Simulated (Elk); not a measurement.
# Momentum density of IrRu (R-3m)

```
Ru Ir
1.0
     1.34814    0.77835    4.42578
    -1.34814    0.77835    4.42578
     0.00000   -1.55670    4.42578
Ru Ir
1 1
Direct
  0.50000 0.50000 0.50000
  0.00000 0.00000 0.00000
```

Level of theory, where no other is named: LDA, all-electron APW+lo in Elk 11.2.3 with local patches, scalar-relativistic. k mesh 12×12×12, Fermi-Dirac smearing of 0.054 eV, RKmax 7.5. Cell and positions are as listed in the database, not relaxed. This phase needn't be the one found at ambient conditions.

The momentum density of the 45 electrons in bands (cores left out) is summed up to 8 bohr⁻¹ and integrated over planes: J(p) = ∬ ρ(p) d²p⊥, in electrons a cell per bohr⁻¹, impulse approximation, no correlation correction.

(1) What are the directional profiles (Cartesian directions)?

(2) How many electrons have |p| along the first direction under 4 bohr⁻¹?

Results:

(1) 

```
p (bohr⁻¹)    J[x]    J[y]    J[z]
      0.00  11.292  11.125  10.827
      0.25  10.939  10.811  10.812
      0.50   9.854  10.049  10.135
      0.75   8.844   9.040   9.085
      1.00   7.885   7.796   7.883
      1.25   6.328   6.283   6.235
      1.50   4.982   4.826   4.730
      1.75   3.315   3.376   3.402
      2.00   2.445   2.619   2.616
      2.25   2.091   2.070   2.023
      2.50   1.656   1.601   1.615
      2.75   1.368   1.308   1.289
      3.00   1.043   1.089   1.082
      3.25   0.920   0.934   0.937
      3.50   0.861   0.855   0.852
      3.75   0.792   0.788   0.785
      4.00   0.734   0.730   0.731
```

(2) Twice the area under J[x] is 34.67 (the cutoff trims the planes, and the coarse grid in p adds an error of a per cent or so) of 45; the rest lies at higher momentum, in the tails that orthogonality to the cores and any tightly bound shells give, or beyond the cutoff.

Keep in mind: no spin-orbit coupling on heavy atoms; this read-out of Elk was held against a second program or published values on a few crystals only; momentum cutoff trims the tails of tight shells; anisotropy of a metal carries mesh noise.

Cost: the Elk run behind this (2 atoms in its input, one SCF iteration) needed 3.4 min on one thread of Arm Neoverse V2. Launch command: `OMP_NUM_THREADS=1 elk`. The host was shared with other jobs, which can slow a run.
